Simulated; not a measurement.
The relaxed structure here is a generated cell of SiNi: the first start was made by placing the elements on the sites of a structure type, and the end was not matched to a known phase here, so it may be hypothetical. Known forms of SiNi include space group No. 62.

The end point of a relaxation of SiNi. Level of theory: PBE (plane waves to 420 eV, PAW, scalar-relativistic).

```
CELL_PARAMETERS angstrom
      3.15842     0.00000     0.00000
      0.00000     3.15842     0.00000
      0.00000     0.00000     4.70527
ATOMIC_POSITIONS crystal
  Si 0.50000 0.00000 0.65637
  Si 0.00000 0.50000 0.34363
  Ni 0.50000 0.00000 0.15744
  Ni 0.00000 0.50000 0.84256
```

Question: Determine the symmetry and give the standard cell with its independent sites.

Answer: Space group P4/nmm, origin choice 1 (No. 129); a = 3.158 Å, b = 3.158 Å, c = 4.705 Å, α = 90.00°, β = 90.00°, γ = 90.00°

```csv
atom,site,symmetry,x,y,z
Si,2c,4mm,0.0000,0.5000,0.3436
Ni,2c,4mm,0.5000,0.0000,0.1574
```

Question: Give the shortest distances between elements (the closest pairs, up to four, under 3.6 Å).

Answer: Ni–Si 2.35 Å; Si–Si 2.67 Å; Ni–Ni 2.68 Å.

| Item | Result |
|---|---|
| Volume per atom | 11.73 Å³ |
| Density | 6.14 g/cm³ |
| Band gap | zero (metallic) |
| Density of states at the Fermi level | about 0.29 states/eV/atom (0.05 eV Fermi–Dirac broadening, 15×15×10 k-mesh) |

No spin polarisation in the result. A magnetic state may lie lower.

The run could not lose the symmetry of its start: the end is stationary, and may be a saddle point rather than a minimum.

It was reached from a disturbed copy of a Fm-3m (No. 225) cell (rock salt type), against which it lies -0.47 eV/atom.
